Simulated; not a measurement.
VO$_{2}$:
```cif
data_O4V2
_chemical_formula_sum 'V2 O4'
_space_group_name_H-M_alt 'P42/mnm'
_space_group_IT_number 136
_space_group_name_Hall '-P 4n 2n'
_cell_length_a 4.53573
_cell_length_b 4.53573
_cell_length_c 2.80304
_cell_angle_alpha 90.000
_cell_angle_beta 90.000
_cell_angle_gamma 90.000
loop_
_atom_site_label
_atom_site_type_symbol
_atom_site_symmetry_multiplicity
_atom_site_Wyckoff_symbol
_atom_site_fract_x
_atom_site_fract_y
_atom_site_fract_z
_atom_site_occupancy
V1 V 2 a 0.00000 0.00000 0.00000 1
O1 O 4 f 0.29902 0.29902 0.00000 1
```
The run is spin-polarised.

Relaxed at zero pressure with DFT-PBEsol with PAW potentials.

**Question.** The volume is lowered by 9 % and shape and atoms relax at that volume. What pressure results, and how do the axes share the change?

**Answer.** 28.8 GPa; a -2.9 %, b -2.9 %, c -3.5 %; the energy rises by 71 meV/atom.

**Question.** Give the new structure.

**Answer.** 
Space group P4₂/mnm (No. 136); a = 4.404 Å, b = 4.404 Å, c = 2.705 Å, α = 90.00°, β = 90.00°, γ = 90.00°

```json
[
 {"atom": "V", "site": "2a", "symmetry": "m.mm", "x": "0.0000", "y": "0.0000", "z": "0.0000"},
 {"atom": "O", "site": "4f", "symmetry": "m.2m", "x": "0.2953", "y": "0.2953", "z": "0.0000"}
]
```

The phase is kept; no other phase was compared at this pressure.

Space group P4_2/mnm (rutile). This is a known high-temperature phase of the composition, computed here at zero pressure and temperature. The cell was relaxed with PBEsol under the symmetry of its start; its stability against distortions is not shown here. Magnetic state: ferromagnetic, chosen from 2 collinear starts compared on coarse meshes (ties went to the first, and starts can fall back to one state), not a proven ground state. No Hubbard U is applied.

Potentials: the later of the program's two PAW sets.
